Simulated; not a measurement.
ZrSe2 in space group R3m (No. 160; Zr on 3a, Se on 3a, Se on 3a), DFT-PBE+D3(BJ) with PAW potentials, all energies at zero smearing, with the estimated change up to a 700 eV cutoff added, with one set of potentials and settings (totals compare only within such a set). Cell of 3 atoms (1 Zr, 2 Se): -15126.826 eV.

```json
[
 {"element": "Zr", "reference phase": "P6/mmm, 3 atoms in the cell", "E (eV/atom)": "-4184.4054"},
 {"element": "Se", "reference phase": "P3_121, 3 atoms in the cell", "E (eV/atom)": "-5469.4170"}
]
```

Formation energy per atom, worked out: (-15126.826 − 1×(-4184.4054) − 2×(-5469.4170))/3 = -1.196 eV/atom (-115 kJ per mol of atoms), at 0 K, without zero-point energy or fitted corrections.

The cell is a constructed one: a structure type filled with these elements; neither database checked (COD, Materials Project) lists it. COD files the formula under space group No. 164. Whether it is the stable phase at ambient conditions was not checked. The PBE+D3(BJ) relaxation kept the symmetry of its start; its stability against distortions is not shown here. No spin polarisation was allowed. The references are the lowest solids computed at this level, not always the standard phases.

Potentials: the earlier of the program's two PAW sets.
